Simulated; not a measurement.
**Pressure gauges and gaskets: equation-of-state parameters at work**

Bulk modulus and its pressure derivative give the pressure that a small compression needs; a soft, simple solid makes a sensitive pressure gauge, a stiff one a good anvil or seat.

The reference row is MgO. Hydrostatic compression by 2 % of the volume (V₀/V = 1.0204), no change of phase.

Levels of theory: B₀, B₀′: r²SCAN, Birch–Murnaghan fit of energy against volume; volume per atom: r²SCAN, relaxed cell.

Model: linear estimate = B₀ × compression; P = (B₀/B₀′)[(V₀/V)^B₀′ − 1]; modulus under load = B₀ + B₀′P; relative pressure = P/P_ref.

```csv
crystal,B₀ (GPa),B₀′,V (Å³/atom),linear estimate (GPa),Murnaghan pressure (GPa),modulus there (GPa),pressure (relative)
CsH (rock salt),9.67,3.8,32.48,0.19,0.2030,10.4,0.058
VH2 (fluorite),185,4.0,6.12,3.7,3.891,201,1.11
"Ca3SnH2 (Cmcm, oS24)",37.6,3.9,21.94,0.75,0.7900,40.7,0.22
"MgO (rock salt), reference",167,4.1,9.29,3.3,3.516,181,1.00
"BaGa2H2 (P-3m1, hP5)",44.4,4.0,17.51,0.89,0.9339,48.1,0.27
"K2MgH4 (I4/mmm, tI14)",23.8,4.9,15.54,0.48,0.5052,26.3,0.144
"BaTiB2O6 (R-3, hR10)",89.1,4.4,12.03,1.8,1.882,97.4,0.54
"Ba2CaTeO6 (Fm-3m, cF40)",117,4.8,14.87,2.3,2.481,129,0.71
```

Runs started from generated or typed cells of the structure named: MgO. Whether these are the forms stable at ambient conditions was not checked: CsH (rock salt); VH2 (fluorite); Ca3SnH2 (Cmcm, oS24); BaGa2H2 (P-3m1, hP5); K2MgH4 (I4/mmm, tI14); BaTiB2O6 (R-3, hR10); Ba2CaTeO6 (Fm-3m, cF40). Run without spin polarisation: VH2 (fluorite). Spin–orbit coupling is left out unless named.

The steps for K2MgH4 (I4/mmm, tI14):

linear estimate: 23.8 × 2/100 = 0.48 GPa; P = (23.8/4.9) × (1.0204^4.9 − 1) = 0.5052 GPa; modulus there: 23.8 + 4.9 × 0.5052 = 26.3 GPa; relative pressure: 0.5052/3.516 = 0.144.

Ranking by relative pressure, highest first: VH2 (fluorite) (1.11 ± 0.056), MgO (1.00 ± 0.050), Ba2CaTeO6 (Fm-3m, cF40) (0.71 ± 0.035), BaTiB2O6 (R-3, hR10) (0.54 ± 0.027), BaGa2H2 (P-3m1, hP5) (0.27 ± 0.013), Ca3SnH2 (Cmcm, oS24) (0.22 ± 0.011), K2MgH4 (I4/mmm, tI14) (0.144 ± 0.0072), CsH (rock salt) (0.058 ± 0.0029). The ± follows from allowances picked for this note (B₀ 5 %, B₀′ 0.4), carried to first order and added in quadrature, each row's own inputs moving alone; ≈ joins neighbours closer than their two ± added in quadrature.

B₀ falls with volume per atom in these rows (rank correlation −0.90 over 8 rows). The usual reason: a modulus is an energy per volume, so compact lattices are stiff.

B₀′ is the least certain number of such a fit, often by half a unit. Where several phases of a formula are at hand, those over 0.1 eV/atom above the lowest were not drawn (by r²SCAN where it compared them, else by the largest value; a layered or molecular lowest phase counts only with a dispersion term); other phases could lie lower still. The rows are a sample and no shortlist: familiar crystals first, some related and some not, whatever their agreement with measurement; tables with many equal figures were not kept. Limits of the draw: no layered crystals, B₀′ of 2 to 8; no unfamiliar magnets, and cubic perovskites only if shown or known to be stable. As a rule kept out of such tables: 4f compounds, open-shell compounds run without a Hubbard term, cells found unstable in the tests at hand, cells close to a higher symmetry, and runs set to a pressure or over 12 % in volume from the crystal's fullest run.
